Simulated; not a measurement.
CaO (zinc blende, F-43m) under volume change, DFT-PBEsol with PAW potentials, scaled uniformly.

```json
[
 {"V (Å³/atom)": "15.804", "E − E(relaxed) (meV/atom)": "42.1", "P (GPa)": "9.36", "gap on the k-mesh (eV)": "3.61"},
 {"V (Å³/atom)": "16.325", "E − E(relaxed) (meV/atom)": "17.7", "P (GPa)": "5.75", "gap on the k-mesh (eV)": "3.50"},
 {"V (Å³/atom)": "16.846", "E − E(relaxed) (meV/atom)": "(withheld)", "P (GPa)": "(withheld)", "gap on the k-mesh (eV)": "(withheld)"},
 {"V (Å³/atom)": "17.367", "E − E(relaxed) (meV/atom)": "0.0", "P (GPa)": "0.00", "gap on the k-mesh (eV)": "3.30"},
 {"V (Å³/atom)": "17.888", "E − E(relaxed) (meV/atom)": "3.8", "P (GPa)": "-2.28", "gap on the k-mesh (eV)": "3.19"},
 {"V (Å³/atom)": "18.409", "E − E(relaxed) (meV/atom)": "14.5", "P (GPa)": "-4.23", "gap on the k-mesh (eV)": "3.10"},
 {"V (Å³/atom)": "18.930", "E − E(relaxed) (meV/atom)": "(withheld)", "P (GPa)": "(withheld)", "gap on the k-mesh (eV)": "(withheld)"}
]
```

### Question
Complete the blanks.

### Answer

- 16.846, E − E(relaxed) (meV/atom): 4.2
- 16.846, P (GPa): 2.65
- 16.846, gap on the k-mesh (eV): 3.40
- 18.930, E − E(relaxed) (meV/atom): 31.0
- 18.930, P (GPa): -5.91
- 18.930, gap on the k-mesh (eV): 3.00

### Question
What does a third-order Birch–Murnaghan fit give for V₀, B₀ and B′?

### Answer
V₀ = 17.37 Å³/atom, B₀ = 81.8 GPa, B′ = 4.1.

### Question
How does the gap respond to pressure near equilibrium?

### Answer
dE_g/d ln V ≈ -3.4 eV, so dE_g/dP = −(dE_g/d ln V)/B₀ ≈ 41 meV/GPa (for the gap sampled on this mesh).

The start of the workflow was typed in or built on a structure type; neither database checked (COD, Materials Project) lists it. It is not the phase usual at ambient conditions (space group No. 225). The PBEsol relaxation kept the symmetry of its start; phonons on a q-mesh show no instability.

Potentials: the earlier of the program's two PAW sets. The files were generated under PBE; for other functionals the program regenerates the frozen cores, and for LDA and PBEsol the local potential too.
